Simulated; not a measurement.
Input file for the program:

Input:
```yaml
crystal:
  lattice:
    - [2.5121693946, 0.0, 0.0]
    - [-1.2560846973, 2.1756025143, 0.0]
    - [0.0, 0.0, 8.3296392914]
  atoms:
    - { symbol: B, position: [0.3333333333, 0.6666666667, 0.25] }
    - { symbol: B, position: [0.6666666667, 0.3333333333, 0.75] }
    - { symbol: N, position: [0.3333333333, 0.6666666667, 0.75] }
    - { symbol: N, position: [0.6666666667, 0.3333333333, 0.25] }
kpoints:
  mp_grid: { grid: [13, 13, 4] }
basis: { xc_grid: 2 }
hamiltonian:
  xc: pbe
  pseudopotentials: { kind: paw }
scf:
  occupations: { method: gaussian, width: 0.01 }
relax:
  f_tol: 0.01
  max_steps: 60
  cell: { stress_tol: 0.03 }
output: { eigenvalues: true }
```

Output (shortened):

```
Pseudopotential: B, paw, valence charge 3
Pseudopotential: N, paw, valence charge 5
Functional definition: PBE
Crystal: 4 atoms, lattice volume = 45.525 Å³
Basis set: ecut = 420 eV, 885 PW (Γ), exchange–correlation on 36×36×120 points (8 copies of the dense FFT grid, shifted against one another)
Bands: 12, of which v1, the nominal top of the filled ones, is band 8 counted from 1 (7 counted from 0)
Symmetry: 24 space group operations
Space group: P63/mmc (ITA 194), of the structure as read, at distance tolerance 3.6e-5 Å
k-points: 63 of 676
SCF 1 converged in 6 iterations: F = -1084.860976 eV  dr2 = 8.14e-10
relax step   1: F+E_penalty+E_count = -1084.86097561 eV  Δ(F+E_penalty+E_count) = +0.000e0 eV  max|allowed force component| = 5.956e-16 eV/Å  Δτ_max = 0.0000 Å  P = +0.012 GPa  Ω = 45.525 Å³  (6 SCF iters, dr2 threshold 1.00e-7 eV, accepted)
Crystal: 4 atoms, lattice volume = 45.574 Å³
SCF 2 converged in 5 iterations: F = -1084.860828 eV  dr2 = 4.52e-11
relax step   2: F+E_penalty+E_count = -1084.86082751 eV  Δ(F+E_penalty+E_count) = +1.481e-4 eV  max|allowed force component| = 2.035e-16 eV/Å  Δτ_max = 0.0000 Å  P = +0.008 GPa  Ω = 45.574 Å³  energy of the carried Pulay correction = -1.608e-4 eV  (5 SCF …
Crystal: 4 atoms, lattice volume = 45.704 Å³
SCF 3 converged in 5 iterations: F = -1084.860411 eV  dr2 = 3.20e-10
relax step   3: F+E_penalty+E_count = -1084.86041136 eV  Δ(F+E_penalty+E_count) = +4.161e-4 eV  max|allowed force component| = 9.414e-16 eV/Å  Δτ_max = 0.0000 Å  P = -0.001 GPa  Ω = 45.704 Å³  energy of the carried Pulay correction = -5.914e-4 eV  (5 SCF …
Crystal: 4 atoms, lattice volume = 45.704 Å³
SCF 4 converged in 5 iterations: F = -1084.861025 eV  dr2 = 4.21e-13
relax step   4: F+E_penalty+E_count = -1084.86102480 eV  Δ(F+E_penalty+E_count) = -6.134e-4 eV  max|allowed force component| = 7.413e-16 eV/Å  Δτ_max = 0.0000 Å  P = +0.020 GPa  Ω = 45.704 Å³  stress off target by 3.79e-2 GPa  SCF on the basis re-selected at …
Crystal: 4 atoms, lattice volume = 45.844 Å³
Basis set: ecut = 420 eV, 887 PW (Γ), exchange–correlation on 36×36×120 points (8 copies of the dense FFT grid, shifted against one another)
SCF 5 converged in 5 iterations: F = -1084.860581 eV  dr2 = 3.58e-10
relax step   5: F+E_penalty+E_count = -1084.86058136 eV  Δ(F+E_penalty+E_count) = +4.434e-4 eV  max|allowed force component| = 4.291e-16 eV/Å  Δτ_max = 0.0000 Å  P = +0.004 GPa  Ω = 45.844 Å³  energy of the carried Pulay correction = -4.606e-4 eV  (5 SCF …
Crystal: 4 atoms, lattice volume = 45.844 Å³
SCF 6 converged in 5 iterations: F = -1084.861080 eV  dr2 = 3.80e-13
relax step   6: F+E_penalty+E_count = -1084.86107969 eV  Δ(F+E_penalty+E_count) = -4.983e-4 eV  max|allowed force component| = 6.684e-16 eV/Å  Δτ_max = 0.0000 Å  P = +0.020 GPa  Ω = 45.844 Å³  stress off target by 3.20e-2 GPa  SCF on the basis re-selected at …
Crystal: 4 atoms, lattice volume = 45.966 Å³
SCF 7 converged in 5 iterations: F = -1084.860692 eV  dr2 = 2.66e-10
relax step   7: F+E_penalty+E_count = -1084.86069210 eV  Δ(F+E_penalty+E_count) = +3.876e-4 eV  max|allowed force component| = 3.712e-16 eV/Å  Δτ_max = 0.0000 Å  P = +0.002 GPa  Ω = 45.966 Å³  energy of the carried Pulay correction = -4.000e-4 eV  (5 SCF …
Crystal: 4 atoms, lattice volume = 45.966 Å³
SCF 8 converged in 4 iterations: F = -1084.861076 eV  dr2 = 1.03e-11
relax step   8: F+E_penalty+E_count = -1084.86107610 eV  Δ(F+E_penalty+E_count) = -3.840e-4 eV  max|allowed force component| = 5.031e-16 eV/Å  Δτ_max = 0.0000 Å  P = +0.016 GPa  Ω = 45.966 Å³  stress off target by 2.73e-2 GPa  SCF on the basis re-selected at …
SCF converged after 4 iterations
Stability not checked: this state was not tested for a lower state beside it, because too few of the mixer's solves of this state at the end of the SCF gave a …
Free energy (F): -1084.861076 eV
Harris-Foulkes:  -1084.861076 eV  (|F-HF|=5.12e-11)
Internal energy: -1084.861076 eV  (E = F + TS)
E sigma→0 (E₀):  -1084.861076 eV
Fermi energy:    4.651343 eV
--- Per-component energies (eV) ---
  E_band       = -73.921834
  E_kinetic    = 365.518375
  E_local      = -967.922056  (includes V_loc(G=0)·N_el)
  E_nonlocal   = 115.412150
  E_hartree    = 343.420904
  E_xc         = -184.008321
  E_vxc        = -228.225280  (∫ρ·V_xc dr)
  E_paw        = -413.512630  (= ΣΔE_a)
  E_vpaw       = -45.547021  (= ΣTr[D̂ρ^β])
  E_aug_tail   = 0.000196  (compensation charges beyond the density's cutoff)
  E_ewald      = -343.769693
  E_smearing   =  0.000000  (= −TS)
  E_closure    =  0.000000  (closes the sum)
  Σ components = -1084.861076   (vs F -1084.861076, Δ=0.00e0)
--- Forces (eV/Å), atoms counted from 1 ---
  atom   1  B      0.00000000     0.00000000     0.00000000
  atom   2  B      0.00000000     0.00000000     0.00000000
  atom   3  N      0.00000000     0.00000000     0.00000000
  atom   4  N      0.00000000     0.00000000     0.00000000
  max |Σ_I F_I| component: 6.01e-17 eV/Å
--- Stress (GPa, compression-positive) ---
        0.010527       0.000000       0.000000
        0.000000       0.010527       0.000000
        0.000000       0.000000       0.027265
  P = ⅓ Tr σ = 0.0161 GPa (0.161 kbar)
--- Band table (eV; the first three rows and the last of 63) ---
  k-point 0: bands = ["-15.1370", "-15.0994", "-2.9859", "-2.4132", "1.1419", "1.1419", "1.1431", "1.1431", "6.8723", "10.1781", "12.4623", "14.0230"]
  k-point 1: bands = ["-15.1316", "-15.1050", "-2.9092", "-2.5052", "1.1417", "1.1417", "1.1427", "1.1427", "7.2107", "9.3676", "13.1535", "14.0248"]
  k-point 2: bands = ["-15.1184", "-15.1184", "-2.7147", "-2.7147", "1.1419", "1.1419", "1.1419", "1.1419", "8.1310", "8.1310", "14.0298", "14.0298"]
  k-point 62: bands = ["-11.5539", "-11.5539", "-5.4406", "-5.4406", "-4.4413", "-4.4413", "2.3820", "2.3820", "7.2336", "7.2336", "14.6503", "14.6503"]
--- Relaxed structure (5 steps of the walk, 5 accepted, 3 SCFs on fresh bases) ---
  F+E_penalty+E_count = -1084.86107610 eV   max|allowed force component| = 5.031e-16 eV/Å   (the final SCF, on the basis selected at the relaxed cell)
  cell:  # Å, volume = 45.9662 Å³
    - [2.512120901188882, 0.0, 0.0]
    - [-1.256060450594441, 2.1755605178074293, 0.0]
    - [0.0, 0.0, 8.410597028502345]
  atoms:
    - { symbol: B, position: [0.33333333333333326, 0.6666666666666665, 0.24999999999999997] }
    - { symbol: B, position: [0.6666666666666666, 0.33333333333333326, 0.7499999999999998] }
    - { symbol: N, position: [0.33333333333333326, 0.6666666666666665, 0.7499999999999998] }
    - { symbol: N, position: [0.6666666666666666, 0.33333333333333326, 0.24999999999999997] }
```

Cost: about 15 core-seconds (a rough figure) on shared cores.

Space group P6_3/mmc. Symmetry was held in the PBE relaxation. A crystal of weakly bound layers computed without a dispersion correction: the cell and the soft elastic constants depend strongly on that. The layer spacing is not converged: c was still growing when the stress fell below the tolerance of 0.03 GPa, so 8.41 Å is where the run stopped, not the PBE minimum.

Potentials: the later of the program's two PAW sets.

The program is a plane-wave DFT code.
